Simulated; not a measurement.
CuCl (zinc blende)

```yaml
crystal:
  lattice:
    - [0.00000, 2.67871, 2.67871]
    - [2.67871, 0.00000, 2.67871]
    - [2.67871, 2.67871, 0.00000]
  atoms:
    - { symbol: Cl, position: [0.25000, 0.25000, 0.25000] }
    - { symbol: Cu, position: [0.00000, 0.00000, 0.00000] }
```

Equation-of-state scan: isotropic scaling of the cell above, V₀ being its volume. Symmetry pins the atoms to their sites.

The numbers are results of r2SCAN (plane waves to 500 eV, PAW, scalar-relativistic), not measurements. k mesh 11×11×11 (Γ-centred), Fermi-Dirac smearing 0.05 eV. The energy includes the smearing's −TS. CuCl is run without spin polarisation. CuCl was relaxed with its symmetry unable to fall. The zero of ΔE is the relaxed starting cell.

| V (Å³/atom) | ΔE (meV/atom) |
|---|---|
| 17.299 | 42.1 |
| 17.619 | 28.1 |
| 17.940 | 17.3 |
| 18.260 | 9.4 |
| 18.580 | 4.0 |
| 18.901 | 1.0 |
| 19.221 | 0.0 |
| 19.541 | 0.9 |
| 19.862 | 3.6 |
| 20.182 | 7.8 |
| 20.502 | 13.4 |
| 20.823 | 20.2 |
| 21.143 | 28.2 |

### Question
What bulk modulus B₀ follows from a third-order Birch-Murnaghan fit?

### Answer
56.9 GPa.

### Question
What is the fitted pressure derivative B₀′?

### Answer
5.1.

(Under strain, the slope of the energy per volume gives the stress and its curvature an elastic modulus.)
